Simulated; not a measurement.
A starting guess for SiBi2O5:

```xyz
16
Lattice="7.5912 -2.7406 0.0000 7.5912 2.7406 0.0000 0.0000 0.0000 5.3265" Properties=species:S:1:pos:R:3 pbc="T T T"
Si     7.5912    -0.9776     3.9949
Si     7.5912     0.9776     1.3316
Bi     5.0820    -1.5345     1.3316
Bi    10.1004     1.5345     3.9949
Bi    10.1004    -1.5345     1.3316
Bi     5.0820     1.5345     3.9949
O      3.7979     0.0000     0.0000
O     11.3846     0.0000     2.6632
O     11.3846     0.0000     0.0000
O      3.7979     0.0000     2.6632
O      6.2051    -1.7873     3.9949
O      8.9774     1.7873     1.3316
O      8.9774    -1.7873     3.9949
O      6.2051     1.7873     1.3316
O      7.5912     0.0000     0.0000
O      7.5912     0.0000     2.6632
```

### Question
What pressure and largest force component does the unnamed program at the PBE level (PAW) find here?

### Answer
4.1 GPa and 0.50 eV/Å.

### Question
Cell and atoms are relaxed under the start's symmetry. What changes?

### Answer
The volume grows by 2.8 % and the energy changes by -6 meV/atom; space group Cmcm. Structure at the end of this first relaxation, on a coarse k-mesh:
```xyz
16
Lattice="7.6581 -2.7774 0.0000 7.6581 2.7774 0.0000 0.0000 0.0000 5.3577" Properties=species:S:1:pos:R:3 pbc="T T T"
Si     7.6581    -1.0031     4.0183
Si     7.6581     1.0031     1.3394
Bi     5.1230    -1.5818     1.3394
Bi    10.1933     1.5818     4.0183
Bi    10.1933    -1.5818     1.3394
Bi     5.1230     1.5818     4.0183
O      3.8418     0.0000     0.0000
O     11.4745     0.0000     2.6789
O     11.4745     0.0000     0.0000
O      3.8418     0.0000     2.6789
O      6.2534    -1.8120     4.0183
O      9.0629     1.8120     1.3394
O      9.0629    -1.8120     4.0183
O      6.2534     1.8120     1.3394
O      7.6581     0.0000     0.0000
O      7.6581     0.0000     2.6789
```

The start of the workflow was typed in or built on a structure type; neither database checked (COD, Materials Project) lists it. Its standing as an ambient phase is unchecked. Symmetry was held in the PBE relaxation; its stability against distortions is not shown here. Spin–orbit coupling is left out wherever it is not named.

Potentials: the earlier of the program's two PAW sets.
